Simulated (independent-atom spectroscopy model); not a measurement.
Calculated for a thin film: kinematic factor at the mean atomic weight, Rutherford cross section in the laboratory frame with L'Ecuyer screening, area = atoms × cross section. Energy loss, isotope splitting and nuclear resonances are left out, resolution is ideal, and atoms about as light as the ion give no peak. Conditions: 1.5 MeV ⁴He ions, scattering angle 165°.

Q: Every element of the compound shows at least one peak. Which elements are present, and in what ratio?

```csv
energy (keV),relative intensity
900,19.0
1131,58.3
1229,100.0
```

In this model the signal per atom, relative to the largest, is 0.190 for the peak at 900, 0.583 for the peak at 1131, 1.00 for the peak at 1229.

A: FePSe. Assignments: 900 P, 1131 Fe, 1229 Se. Intensity over signal per atom gives P 19.0/0.190 ≈ 100, Fe 58.3/0.583 ≈ 100, Se 100.0/1.00 ≈ 100, in the ratio 1 : 1 : 1.
